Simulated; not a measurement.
Band gaps by level of theory, and what hangs on them

Gaps differ from one level of theory to the next, and quantities that depend exponentially on the gap inherit the difference many times over.

AlN is included as a familiar case. T = 400 K, k_BT = 0.03447 eV. HSE06 is the comparison here, not the truth.

### Data

Levels of theory: the PBE gap: PBE, on the PBE cell; the HSE06 gap: HSE06, on the PBE cell.

Model: opening = HSE06 − PBE; ratio = HSE06/PBE; n_i ∝ exp(−E_g/2k_BT), so decades = opening/(2k_BT ln 10); edge shift = 1239.8 nm × (1/first gap − 1/last gap).

| crystal | PBE gap (eV) | HSE06 gap (eV) | opening (eV) | ratio | change in n_i (decades) | edge shift (nm) |
|---|---|---|---|---|---|---|
| SiC (P6₃mc, hP16) | 1.78 | 2.66 | 0.880 | 1.49 | 5.5 | 230 |
| 4H-ZnS | 2.05 | 3.27 | 1.220 | 1.60 | 7.7 | 226 |
| AlN (wurtzite), reference | 4.03 | 5.38 | 1.350 | 1.33 | 8.5 | 77.2 |
| 6H-BN | 5.19 | 6.54 | 1.350 | 1.26 | 8.5 | 49.3 |
| HfO2 (P4₂/nmc) | 4.67 | 6.31 | 1.640 | 1.35 | 10.3 | 69.0 |

Started from generated or typed cells, with no claim that the phase is known: 6H-BN. Runs started from generated or typed cells of the structure named: AlN; HfO2. Not checked to be the ambient phase: SiC (P6₃mc, hP16). Over 15 meV/atom above the lowest phase of their formula at hand: 6H-BN (65 meV/atom above a layered phase, by r²SCAN without a dispersion term, which underbinds the layers, so this is no sound measure of stability), HfO2 (48 meV/atom, r²SCAN). Known as high-temperature phases, here as static cells: HfO2. Spin–orbit coupling is left out unless named; it moves the gap of HfO2 by under 0.05 eV.

### Worked example

For 6H-BN, step by step:

- gap opening: 6.54 − 5.19 = 1.350 eV
- ratio: 6.54/5.19 = 1.26
- change in n_i: 1.350/(2 × 0.03447 × 2.3026) = 8.5 decades
- edge shift: 1239.8/5.19 − 1239.8/6.54 = 49.3 nm

For AlN, step by step:

1. gap opening: 5.38 − 4.03 = 1.350 eV
2. ratio: 5.38/4.03 = 1.33
3. change in n_i: 1.350/(2 × 0.03447 × 2.3026) = 8.5 decades
4. edge shift: 1239.8/4.03 − 1239.8/5.38 = 77.2 nm

### Result

In order of gap opening, highest first: HfO2 (1.640 ± 0.099), AlN (1.350 ± 0.099) ≈ 6H-BN (1.350 ± 0.099) ≈ 4H-ZnS (1.220 ± 0.099), SiC (P6₃mc, hP16) (0.880 ± 0.099). The ± follows from allowances picked for this note (PBE gap 0.07 eV, HSE06 gap 0.07 eV), carried to first order and added in quadrature; ≈ joins neighbours closer than their two ± added in quadrature.

### Caveats

All gaps of a row belong to one cell; the dearer levels use coarser meshes. Where several phases of a formula are at hand, those over 0.1 eV/atom above the lowest were not drawn (by r²SCAN where it compared them, else by the largest value; for this limit a layered or molecular lowest phase counts only with a dispersion term); other phases could lie lower still. Crystals of Pb, Bi, Tl or Hg, those whose gap spin–orbit coupling moves by over 0.3 eV, and those of Te, I or Sb with no such test at hand were not drawn. Rows were sampled with a lean to familiar crystals, related or not, whatever their agreement with measurement; tables with many equal figures were not kept. Limits of the draw: first gap over 0.2 eV; no magnets, V to Ni, Ru, Rh, Os or Ir; no unfamiliar magnets, and cubic perovskites only if shown or known to be stable. As a rule kept out of such tables: 4f compounds, open-shell compounds run without a Hubbard term, cells found unstable in the tests at hand, cells close to a higher symmetry, and runs set to a pressure or over 12 % in volume from the crystal's fullest run.
